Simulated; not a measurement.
The relaxed structure here is a generated cell of VSb: the first start was made by placing the elements on the sites of a structure type, and the end was not matched to a known phase here, so it may be hypothetical.

One stationary structure of VSb. Space group R3m (No. 160). These are PBE (plane waves to 420 eV, PAW, scalar-relativistic) values and carry that method's errors.

```cif
data_Sb9V9
_chemical_formula_sum 'Sb9 V9'
_space_group_name_H-M_alt 'R3m :H'
_space_group_IT_number 160
_space_group_name_Hall 'R 3 -2"'
_cell_length_a 4.56542
_cell_length_b 4.56542
_cell_length_c 23.53269
_cell_angle_alpha 90.000
_cell_angle_beta 90.000
_cell_angle_gamma 120.000
loop_
_atom_site_label
_atom_site_type_symbol
_atom_site_symmetry_multiplicity
_atom_site_Wyckoff_symbol
_atom_site_fract_x
_atom_site_fract_y
_atom_site_fract_z
_atom_site_occupancy
Sb1 Sb 3 a 0.00000 0.00000 0.02129 1
Sb2 Sb 3 a 0.00000 0.00000 0.78614 1
Sb3 Sb 3 a 0.00000 0.00000 0.25294 1
V1 V 3 a 0.00000 0.00000 0.90216 1
V2 V 3 a 0.00000 0.00000 0.64825 1
V3 V 3 a 0.00000 0.00000 0.13922 1
```
(The calculation used a cell of 6 atoms; values per cell refer to that cell.)

| Quantity | Result |
|---|---|
| Volume per atom | 23.60 Å³ |
| Density | 6.08 g/cm³ |
| Band gap | no gap (metallic) |
| Density of states at the Fermi level | about 1.00 states/eV/atom (0.05 eV Fermi–Dirac broadening, 12×12×12 k-mesh) |
| Magnetic moment | net 1.05 μB/atom, ferromagnetic |
| Shortest distances | Sb–V 2.67 Å; V–V 3.23 Å; Sb–Sb 3.51 Å |
| k-mesh | 12×12×12 |

Spin state reached: ferromagnetic (net 1.05 μB/atom), from parallel starting moments; other spin orders were not run from this start.

The run could not lose the symmetry of its start, so the end can be a saddle point.
